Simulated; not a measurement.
Hg:
```yaml
crystal:
  lattice:
    - [-1.84735, 1.84735, 1.84864]
    - [1.84735, -1.84735, 1.84864]
    - [1.84735, 1.84735, -1.84864]
  atoms:
    - { symbol: Hg, position: [0.00000, 0.00000, 0.00000] }
```

Relaxed with PBE+D3(BJ). Special points in fractions of this cell's reciprocal vectors: Γ (0.000, 0.000, 0.000); X (0.000, 0.000, 0.500); P (0.250, 0.250, 0.250); N (0.000, 0.500, 0.000); M (0.500, 0.500, -0.500); S (0.500, 0.500, -0.500); S0 (-0.500, 0.500, 0.500); R (-0.499, 0.499, 0.500); G (0.500, 0.500, -0.499).

**Question.** List the band energies nearest the Fermi level at these points for DFT-PBE+D3(BJ) with PAW potentials.

**Answer.** In eV from the Fermi level; about four levels below and three above (degenerate sets whole), none deeper than 8.9 eV; … stands for higher levels left out; points with the same levels are listed once.

| k | below | above |
|---|---|---|
| Γ | -6.88 -6.88 -6.88 -6.09 -6.09 | 14.35 … |
| X | -6.06 -5.52 -1.35 -1.07 | … |
| P | -6.86 -6.86 -6.86 -6.05 -6.04 -0.84 | … |
| N | -6.06 -5.52 -1.36 -1.08 | … |
| M | -7.50 -7.50 -5.66 -5.66 -5.66 | 2.80 3.80 … |

Space group Im-3m (bcc (W type)). The first step of the workflow began from a Materials Project structure, measured or hypothetical; the Crystallography Open Database copy checked does not list it. It is not the usual solid phase (space group No. 166). The PBE+D3(BJ) relaxation kept the symmetry of its start; its stability against distortions is not shown here. The substance is a gas or liquid at ambient conditions. The pairwise dispersion correction was not fitted to metals. Point labels and valley counts follow the cell and symmetry of the run, lower than the named group. Scalar-relativistic: spin–orbit coupling is off unless named, which matters more the heavier the elements.

Potentials: the later of the program's two PAW sets.
